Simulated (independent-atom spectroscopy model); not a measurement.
**Microprobe k-ratios of Cu₃Ge**

Material: Cu₃Ge, density 8.857 g/cm³ (from a DFT-relaxed cell). Simulated microprobe data: single-scattering Monte Carlo (8000 tracks, Dirac elastic cross sections, Joy-Luo stopping), k-ratios against notional pure-element standards, absorption on the way out, no fluorescence or Coster-Kronig feeding. H to Be give no line.

Beam 25 keV at normal incidence, take-off angle 52.5°.

```
 line  mass share (%)  k-ratio  k / mass fraction  escaping fraction  mean depth (nm)
Cu Kα            72.4    0.732               1.01               0.98              390
Ge Lα            27.6   0.0748               0.27               0.15              490
```

Run: 1.0 s of CPU time on 1 thread of Intel(R) Xeon(R) Processor @ 2.60GHz (shared host), peak memory 0.87 GiB. The time includes the standards where they had not yet been cached.
